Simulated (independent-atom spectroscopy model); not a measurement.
**TbMgAg: ion backscattering**

Material: TbMgAg, density 6.88 g/cm³ (from a DFT-relaxed cell). Calculated for a thin film: kinematic factor at the mean atomic weight, Rutherford cross section in the laboratory frame with L'Ecuyer screening, area = atoms × cross section. Energy loss, isotope splitting and nuclear resonances are left out, resolution is ideal, and atoms about as light as the ion give no peak.

Input settings:

```yaml
task: "rbs"
elements: ["Tb", "Mg", "Ag"]
counts: [1, 1, 1]
density: 6.88   # g/cm^3
ion: "He"
ion_energy: 2.3   # MeV
scattering_angle: 160   # deg
```

Conditions: 2.3 MeV ⁴He ions, scattering angle 160°.

```tsv
energy (keV)	assignment	relative intensity	kinematic factor	cross section (b/sr)
1207	Mg	3.3	0.5247	0.142
1992	Ag	52.4	0.8659	2.28
2086	Tb	100.0	0.9069	4.35
```
